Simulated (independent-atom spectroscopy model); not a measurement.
**Electron backscattering and penetration of BPd₃**

Material: BPd₃, density 10.968 g/cm³ (from a cell in the Crystallography Open Database). Monte Carlo simulation with 6000 electron tracks, free-atom Dirac elastic cross sections and the Joy-Luo stopping power; no straggling, secondaries or channelling.

Input settings:

```yaml
task: "sem"
elements: ["B", "Pd"]
counts: [1, 3]
density: 10.968   # g/cm^3
beam_energy: [3, 7, 20]   # keV
tilt: 0   # deg
```

Beam tilt 0° from the normal.

```tsv
beam (keV)	backscatter coefficient	mean exit energy / beam energy	depth holding 99 % of tracks (nm)	median deposition depth (nm)	radius holding 90 % of exits (nm)
3	0.37	0.72	48	14	22
7	0.38	0.73	170	49	83
20	0.37	0.74	870	260	460
```

Run: 0.85 s of CPU time on 1 thread of Intel(R) Xeon(R) Processor @ 2.60GHz (shared host), peak memory 0.87 GiB.
